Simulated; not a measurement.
An input:

Input:
```yaml
crystal:
  lattice:
    - [3.2787670918, 0.0, 0.0]
    - [-1.6393835459, 2.8394955946, 0.0]
    - [0.0, 0.0, 6.9952511481]
  atoms:
    - { symbol: B, position: [0.0, 0.5, 0.3333333333] }
    - { symbol: B, position: [0.5, 0.5, 0.6666666667] }
    - { symbol: B, position: [0.5, 0.0, 0.0] }
    - { symbol: P, position: [0.0, 0.5, 0.8333333333] }
    - { symbol: P, position: [0.5, 0.5, 0.1666666667] }
    - { symbol: P, position: [0.5, 0.0, 0.5] }
kpoints:
  mp_grid: { grid: [14, 14, 6] }
  band_path:
    path:
      - [[0.0, 0.0, 0.0], [0.5, 0.0, 0.0], [0.3333333333, 0.3333333333, 0.0], [0.0, 0.0, 0.0], [0.0, 0.0, 0.5], [0.5, 0.0, 0.5], [0.3333333333, 0.3333333333, 0.5], [0.0, 0.0, 0.5]]  # Γ-M-K-Γ-A-L-H-A
      - [[0.5, 0.0, 0.5], [0.5, 0.0, 0.0]]  # L-M
      - [[0.3333333333, 0.3333333333, 0.5], [0.3333333333, 0.3333333333, 0.0]]  # H-K
    npoints: 12
basis: { xc_grid: 2 }
hamiltonian:
  xc: pbe
  pseudopotentials: { kind: paw }
scf:
  n_extra_bands: 12
  convergence: { dr2_threshold: 0.0000000001 }
  occupations: { method: gaussian, width: 0.05 }
checkpoint: { write: metal.run }
output:
  forces: true
  stress: true
  eigenvalues: true
  cutoff_correction: 700 eV
  dos:
    e_range: [-15.0, 12.0]
    de: 0.05
    nscf_kmesh: { grid: [22, 22, 9] }
    projected: { site_lists: { cell: [B, P] } }
```

How many symmetry operations and irreducible k-points will the run report?

12 operations, 96 of 1176 k-points.

With a cutoff of 420 eV, how many plane waves at Γ?

1295.

It took about 60 core-seconds (a rough figure) on shared server cores.

Space group P6_422. The start of the workflow was typed in or built on a structure type; neither database checked (COD, Materials Project) lists it. It is not the phase usual at ambient conditions (space group No. 216). The cell was relaxed with PBE under the symmetry of its start; its stability against distortions is not shown here.

Potentials: the later of the program's two PAW sets.

The program is a plane-wave DFT code.
